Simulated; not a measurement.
## CmFeSi (BaPtSb-type structure)

The computed numbers are results of LDA, scalar-relativistic (collinear spin) in a plane-wave PAW code at 420 eV, Γ-centred 10×10×8 mesh, 0.05 eV Gaussian smearing. The datasets are the program's generated set soft_2.

```
Cm Fe Si
1.0
     3.98087    0.00000    0.00000
    -1.99043    3.44753    0.00000
     0.00000    0.00000    3.75895
Cm Fe Si
1 1 1
Direct
  0.00000 0.00000 0.00000
  0.66667 0.33333 0.50000
  0.33333 0.66667 0.50000
```

This is a trial structure made by placing the elements on a prototype's sites, so it needn't be the stable form.

Magnetic state: ferrimagnetic, site spin moments Cm 6.48; Fe -0.91 μB.

The pressure at this geometry is -2.2 GPa.

**Question.** Which orbitals carry the states at the Fermi level, and how many states are there?

**Answer.** Within 0.1 eV of it: Fe 3d 49 %, Si 3p 17 %, Cm 6d 17 % (shares among the projected shells; no valence p shell of Fe is among them; no valence p shell of Cm is among them). The density of states at the Fermi level is about 3.1 states/eV per cell, averaged over 0.3 eV.

Density of states (tetrahedra, averaged over 0.3 eV; states/eV per cell of 3 atoms; energy in eV from the Fermi level; projections on Löwdin-orthogonalised atomic orbitals, summed over sites):

```
    E  total  Cm 5f up  Cm 5f down  Fe 3d down  Fe 3d up  Si 3p  Cm 6d up  Cm 6d down
-5.20    0.0       0.0         0.0         0.0       0.0    0.0       0.0         0.0
-4.90    0.3       0.0         0.0         0.0       0.0    0.1       0.0         0.0
-4.60    0.9       0.0         0.0         0.0       0.1    0.3       0.1         0.1
-4.30    1.6       0.0         0.0         0.1       0.1    0.6       0.2         0.1
-4.00    2.2       0.1         0.0         0.2       0.2    0.8       0.2         0.2
-3.70    1.3       0.0         0.0         0.2       0.1    0.5       0.1         0.2
-3.40    0.9       0.1         0.0         0.1       0.1    0.3       0.1         0.0
-3.10    3.2       0.5         0.0         0.6       0.4    1.0       0.3         0.2
-2.80    3.2       0.7         0.0         0.7       0.3    0.9       0.2         0.2
-2.50    5.4       2.5         0.0         0.8       0.5    0.9       0.3         0.2
-2.20   15.6      12.2         0.0         1.0       0.8    0.6       0.5         0.3
-1.90    6.9       4.2         0.0         1.0       0.5    0.4       0.3         0.2
-1.60    5.9       1.1         0.1         2.8       0.5    0.5       0.4         0.3
-1.30    4.5       0.3         0.1         2.6       0.5    0.3       0.2         0.2
-1.00    3.3       0.3         0.1         1.0       1.0    0.2       0.4         0.2
-0.70    4.7       0.3         0.1         0.9       2.3    0.3       0.3         0.2
-0.40    4.0       0.2         0.2         0.6       2.1    0.3       0.2         0.2
-0.10    3.0       0.1         0.3         0.7       0.8    0.4       0.2         0.2
 0.20    3.1       0.1         0.5         0.5       0.9    0.5       0.2         0.3
 0.50    3.8       0.1         0.6         0.3       1.3    0.5       0.3         0.4
 0.80    4.2       0.1         1.2         0.1       1.1    0.5       0.6         0.4
 1.10    4.8       0.0         2.9         0.1       0.6    0.3       0.5         0.2
 1.40   12.5       0.0        10.7         0.5       0.2    0.1       0.4         0.3
 1.70    5.8       0.0         3.8         0.3       0.3    0.2       0.4         0.5
 2.00    2.5       0.0         1.1         0.2       0.2    0.2       0.4         0.4
 2.30    1.2       0.0         0.4         0.1       0.1    0.1       0.2         0.3
 2.60    0.9       0.0         0.3         0.1       0.0    0.1       0.1         0.3
 2.90    0.6       0.0         0.1         0.1       0.0    0.1       0.0         0.2
 3.20    0.5       0.0         0.0         0.0       0.1    0.1       0.2         0.1
 3.50    0.7       0.0         0.0         0.0       0.1    0.1       0.4         0.1
 3.80    1.1       0.0         0.0         0.1       0.1    0.1       0.4         0.2
 4.10    1.3       0.0         0.0         0.0       0.1    0.2       0.6         0.3
```

Without a U the 5f levels of Cm lie too near the Fermi level, so their share of the states there, and what hangs on it, is overstated. For elements this heavy, spin–orbit coupling would shift levels and gaps; it isn't included here. The run wasn't fully tested for a lower electronic state. Site moments are of spin, integrated over atomic spheres. The antiparallel order was set by the start and isn't a prediction.

The run behind this (3 atoms in its input, 3 SCF iterations) needed 51 s on 4 threads (processor not recorded). The program was a development build.
